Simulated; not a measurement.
An input:

Input:
```yaml
crystal:
  lattice:
    - [0.0, 2.1271848917, 2.1271848917]
    - [2.1271848917, 0.0, 2.1271848917]
    - [2.1271848917, 2.1271848917, 0.0]
  atoms:
    - { symbol: Mg, position: [0.0, 0.0, 0.0] }
    - { symbol: O, position: [0.5, 0.5, 0.5] }
kpoints:
  mp_grid: { grid: [11, 11, 11] }
basis: { xc_grid: 2 }
hamiltonian:
  xc: pbe
  pseudopotentials: { paw: { folder: ./paw }, kind: paw }
scf:
  occupations: { method: gaussian, width: 0.01 }
relax:
  f_tol: 0.01
  max_steps: 60
  cell: { stress_tol: 0.03 }
output: { eigenvalues: true }
```

Question: How many symmetry operations and irreducible k-points will the run report?

Answer: 48 operations, 56 of 1331 k-points.

Question: With a cutoff of 420 eV, how many plane waves at Γ?

Answer: 339.

It took very roughly 1.4 core-seconds on shared server cores.

Space group Fm-3m (rock salt). The PBE relaxation kept the symmetry of its start.

Potentials: the earlier of the program's two PAW sets.

The program is a plane-wave DFT code.
